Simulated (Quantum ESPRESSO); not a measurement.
Field gradients of Si from a PBE PAW density (pw.x of a modified build of Quantum ESPRESSO, JTH datasets) with the all-electron reconstruction of Petrilli and co-workers. The input of pw.x:

```
&CONTROL
  calculation = 'scf'
  prefix = 'x'
  pseudo_dir = './pseudo'
  outdir = './out'
  tprnfor = .true.
/
&SYSTEM
  ibrav = 0
  nat = 4
  ntyp = 1
  ecutwfc = 40
  ecutrho = 160
  occupations = 'smearing'
  smearing = 'fd'
  degauss = 0.006
  nbnd = 15
/
&ELECTRONS
  mixing_beta = 0.4
  electron_maxstep = 150
  conv_thr = 1e-10
/
ATOMIC_SPECIES
Si 28.085 Si.GGA_PBE-JTH.UPF
CELL_PARAMETERS angstrom
    3.831319805132     0.000000000000     0.000000000000
   -1.915659902566     3.318020281267     0.000000000000
    0.000000000000     0.000000000000     6.332620000000
ATOMIC_POSITIONS crystal
Si     0.333333000000     0.666667000000     0.063010000000
Si     0.666666333333     0.333333666667     0.936990000000
Si     0.666666333333     0.333333666667     0.563010000000
Si     0.333333000000     0.666667000000     0.436990000000
K_POINTS automatic
7 7 4 0 0 0
```
Geometry: a computed entry of the Materials Project; it was not checked against measured cells. It is Si in P6₃/mmc; whether this form has been observed was not checked. Stability against distortions was not tested.

Vzz is the sum of three terms, each taken along its main axis: the smooth valence density, the ions (nucleus and frozen core) with the augmentation charges of all other spheres, and the all-electron minus smooth density in the atom's own sphere. The split hangs on the datasets.  Cores are frozen. Against all-electron runs on small test molecules, this scheme's |Vzz| missed by −6 % on Si.

```
site                   smooth valence density  ions and other spheres  own sphere  Vzz (a.u.)
---------------------  ----------------------  ----------------------  ----------  ----------
Si (atoms 1, 2, 3, 4)                   0.002                   0.001           …           …
```

Task: Fill in the missing entries.

Result: 
- Si (atoms 1, 2, 3, 4), own sphere: 0.042
- Si (atoms 1, 2, 3, 4), Vzz (a.u.): 0.044
